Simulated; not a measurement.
Na2Te:
Space group Fm-3m (No. 225); a = b = c = 7.331 Å, α = β = γ = 90.00°

| atom | site | symmetry | x | y | z |
|---|---|---|---|---|---|
| Na | 8c | -43m | 0.2500 | 0.2500 | 0.2500 |
| Te | 4a | m-3m | 0.0000 | 0.0000 | 0.0000 |
(The calculation used a cell of 3 atoms; values per cell refer to that cell.)

Relaxed with PBE.

Task: Which orbitals make up the states near the band edges at the PBE level (PAW)?

Result: Top 1 eV of the valence band: Te 5p 94 %. Bottom 1 eV of the conduction band: Na 3s 62 %, Te 5s 21 %, Te 5p 15 %. Projections are on Löwdin-orthogonalised atomic valence shells; empty p or d shells of many metals are not among them.

Task: Tabulate the density of states.

Result: States/eV per cell of 3 atoms, in 0.25 eV bins, energy from the valence-band maximum.

```csv
E (eV),total,Te 5p,Na 3s,Te 5s
-7.85,0.00,0.00,0.00,0.00
-7.60,0.00,0.00,0.00,0.00
-7.35,0.00,0.00,0.00,0.00
-7.10,0.00,0.00,0.00,0.00
-6.85,0.00,0.00,0.00,0.00
-6.60,0.00,0.00,0.00,0.00
-6.35,0.00,0.00,0.00,0.00
-6.10,0.00,0.00,0.00,0.00
-5.85,0.00,0.00,0.00,0.00
-5.60,0.00,0.00,0.00,0.00
-5.35,0.00,0.00,0.00,0.00
-5.10,0.00,0.00,0.00,0.00
-4.85,0.00,0.00,0.00,0.00
-4.60,0.00,0.00,0.00,0.00
-4.35,0.00,0.00,0.00,0.00
-4.10,0.00,0.00,0.00,0.00
-3.85,0.00,0.00,0.00,0.00
-3.60,0.00,0.00,0.00,0.00
-3.35,0.00,0.00,0.00,0.00
-3.10,0.00,0.00,0.00,0.00
-2.85,0.00,0.00,0.00,0.00
-2.60,0.00,0.00,0.00,0.00
-2.35,0.00,0.00,0.00,0.00
-2.10,0.00,0.00,0.00,0.00
-1.85,0.02,0.02,0.01,0.00
-1.60,2.54,1.83,0.67,0.02
-1.35,4.14,3.08,0.97,0.06
-1.10,1.60,1.28,0.28,0.03
-0.85,2.49,2.13,0.31,0.02
-0.60,4.32,4.03,0.19,0.01
-0.35,5.97,5.78,0.08,0.01
-0.10,2.91,2.86,0.01,0.00
0.15,0.00,0.00,0.00,0.00
0.40,0.00,0.00,0.00,0.00
0.65,0.00,0.00,0.00,0.00
0.90,0.00,0.00,0.00,0.00
1.15,0.00,0.00,0.00,0.00
1.40,0.00,0.00,0.00,0.00
1.65,0.00,0.00,0.00,0.00
1.90,0.00,0.00,0.00,0.00
2.15,0.01,0.00,0.01,0.00
2.40,0.06,0.01,0.04,0.01
2.65,0.10,0.01,0.06,0.02
2.90,0.16,0.03,0.10,0.03
3.15,0.39,0.05,0.17,0.05
3.40,1.03,0.10,0.40,0.08
3.65,2.00,0.19,0.91,0.15
3.90,2.17,0.17,0.90,0.12
4.15,1.99,0.12,0.67,0.07
4.40,0.61,0.03,0.41,0.01
4.65,1.21,0.07,0.70,0.01
4.90,3.61,0.26,1.62,0.04
5.15,1.73,0.10,0.67,0.01
5.40,2.32,0.14,0.94,0.02
5.65,2.86,0.19,0.77,0.02
5.90,3.64,0.28,0.94,0.01
6.15,2.81,0.24,0.68,0.01
6.40,2.34,0.12,0.32,0.01
6.65,1.99,0.09,0.21,0.01
6.90,1.60,0.07,0.17,0.00
```

The first step of the workflow began from a Materials Project structure, measured or hypothetical; the Crystallography Open Database files this formula in space group No. 225, but the cells were not matched. Its standing as an ambient phase is unchecked. The cell was relaxed with PBE under the symmetry of its start; whether a distortion lowers the energy is not shown. Scalar-relativistic: spin–orbit coupling is off unless named, which matters more the heavier the elements.

Potentials: the later of the program's two PAW sets.
